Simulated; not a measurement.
Ti2CO2:
```xyz
5
Lattice="3.0140 0.0000 0.0000 -1.5070 2.6102 0.0000 0.0000 0.0000 35.0000" Properties=species:S:1:pos:R:3 pbc="T T F"
O      0.0000     1.7401    15.3012
Ti     1.5070     0.8701    16.1959
C      0.0000     0.0000    17.5000
Ti     0.0000     1.7401    18.8041
O      1.5070     0.8701    19.6988
```
Free-standing layer in the xy plane with vacuum along z and no interaction between images.

Relaxed with r²SCAN+D4.

Problem. All from r²SCAN+D4 (plane waves, PAW), unless another level is named. Give the hole effective mass, in the valley at Γ.

Solution. band 1: 0.20 mₑ; band 2: 0.13 mₑ.

Problem. Predict the ionisation potential (Kohn–Sham).

Solution. 5.93 eV.

Problem. What about the HSE06 ionisation potential?

Solution. 6.21 eV.

Problem. Give the electron effective mass, in the valley at M = (0, 1/2, 0) (fractional), which lies along y from Γ.

Solution. 0.42 along x, 4.3 along y (mₑ).

Space group P-3m1 (M2XT2 MXene (fcc sites)-type). The layer was typed in or built on a layer type; whether it exists free-standing was not checked. Symmetry was held in the r²SCAN+D4 relaxation; its stability against distortions is not shown here. The run is not spin-polarised.

Potentials: the later of the program's two PAW sets.

Edges and masses are those of Kohn–Sham bands, whose gap is no quasiparticle gap.
